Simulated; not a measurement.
The start is a relaxed CoO cell, doubled along one cell vector, shaken by Gaussian noise of σ = 0.08 Å a coordinate. The cell and all atomic positions are relaxed at zero pressure with PBEsol (plane waves to 420 eV, PAW, scalar-relativistic). The first steps use a coarse 9×9×5 k-mesh.

Initial structure:
```yaml
crystal:
  lattice:
    - [2.57290, 0.00000, 0.00000]
    - [0.00000, 2.57290, 0.00000]
    - [0.00000, 0.00000, 5.14580]
  atoms:
    - { symbol: O, position: [0.01726, 0.99998, 0.00015] }
    - { symbol: O, position: [0.97761, 0.99164, 0.50641] }
    - { symbol: Co, position: [0.49487, 0.45656, 0.26960] }
    - { symbol: Co, position: [0.53412, 0.46040, 0.73784] }
```
Spin-polarised start, with parallel moments on Co.

### Question
Which atoms feel the largest initial force, and how large is it?

### Answer
About 1.9 eV/Å, on Co4 (atoms numbered as listed).

### Question
By how much does the energy per atom fall from start to end?

### Answer
0.42 eV/atom.

### Question
Is the parent structure recovered?

### Answer
It does not go back: it reaches P6₃/mmc (No. 194), NiAs type, 0.42 eV/atom below the parent.

### Question
How do the shortest distances between atoms change?

### Answer
The closest pairs of elements (up to four, under 3.6 Å), start → end: Co–O 2.04 → 2.08 Å; Co–Co 2.41 → 2.67 Å; O–O 2.54 → 2.75 Å.

### Question
What band gap does the relaxed structure have at this level?

### Answer
Zero (metallic).

### Question
What magnetic moments remain?

### Answer
Net 0.00 μB/atom, antiferromagnetic.

### Question
Give the final cell and atomic positions.

### Answer

```cif
data_Co2O2
_chemical_formula_sum 'O2 Co2'
_space_group_name_H-M_alt 'P63/mmc'
_space_group_IT_number 194
_space_group_name_Hall '-P 6c 2c'
_cell_length_a 2.75108
_cell_length_b 2.75108
_cell_length_c 5.34373
_cell_angle_alpha 90.000
_cell_angle_beta 90.000
_cell_angle_gamma 120.000
loop_
_atom_site_label
_atom_site_type_symbol
_atom_site_symmetry_multiplicity
_atom_site_Wyckoff_symbol
_atom_site_fract_x
_atom_site_fract_y
_atom_site_fract_z
_atom_site_occupancy
O1 O 2 c 0.33333 0.66667 0.25000 1
Co1 Co 2 a 0.00000 0.00000 0.00000 1
```

Final values are on a 19×19×9 k-mesh of the relaxed cell. Spin state reached: antiferromagnetic (net 0.00 μB/atom), from parallel starting moments; other spin orders were not run from this start. The d or f electrons are treated with no Hubbard U. A magnetic insulating state can be missed without it.

The relaxed structure here is a generated cell of CoO: the first start was made by placing the elements on the sites of a structure type, and the end was not matched to a known phase here, so it may be hypothetical. Known forms of CoO include space group No. 225.
